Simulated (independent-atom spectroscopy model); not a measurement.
**X-ray reflectivity of W / Bi₂Se₃ / MgF₂ / PbS / InP**

Simulated: specular X-ray reflectivity by Parratt recursion with Névot-Croce roughness and Henke factors; no beam divergence or background; θ is the grazing angle of incidence, not 2θ. Photon energy 8047.8 eV; layers from the top.

| layer | density (g/cm³) | thickness (nm) | roughness of its top (nm) |
| --- | --- | --- | --- |
| W | 19.2 | 8.11 | 0.43 |
| Bi₂Se₃ | 6.37 | 18 | 0.91 |
| MgF₂ | 2.73 | 2.11 | 0.7 |
| PbS | 7.34 | 2.24 | 0.21 |
| InP | 4.81 | substrate | 0.28 |

```
θ (°)  log₁₀ R
 0.08    -0.01
 0.11    -0.02
 0.14    -0.02
 0.17    -0.02
  0.2    -0.03
 0.23    -0.03
 0.26    -0.04
 0.29    -0.05
 0.32    -0.06
 0.35    -0.07
 0.38    -0.08
 0.41    -0.11
 0.44    -0.13
 0.47    -0.16
  0.5    -0.20
 0.53    -0.27
 0.56    -0.37
 0.59    -0.47
 0.62    -0.59
 0.65    -0.82
 0.68    -1.19
 0.71    -1.51
 0.74    -1.61
 0.77    -1.89
  0.8    -2.43
 0.83    -2.00
 0.86    -1.68
 0.89    -1.67
 0.92    -1.89
 0.95    -2.08
 0.98    -1.94
 1.01    -1.83
 1.04    -1.94
 1.07    -2.29
  1.1    -2.76
 1.13    -2.62
 1.16    -2.46
 1.19    -2.62
 1.22    -3.18
 1.25    -3.34
 1.28    -2.82
 1.31    -2.68
 1.34    -2.83
 1.37    -3.14
  1.4    -3.12
 1.43    -2.88
 1.46    -2.83
 1.49    -2.98
 1.52    -3.29
 1.55    -3.43
```

The reflectivity stays below one half from 0.56° on. Away from its ends the grid shows 5 minima deeper than 0.02 in log₁₀ R, and log₁₀ R is -3.4 at 1.55°.
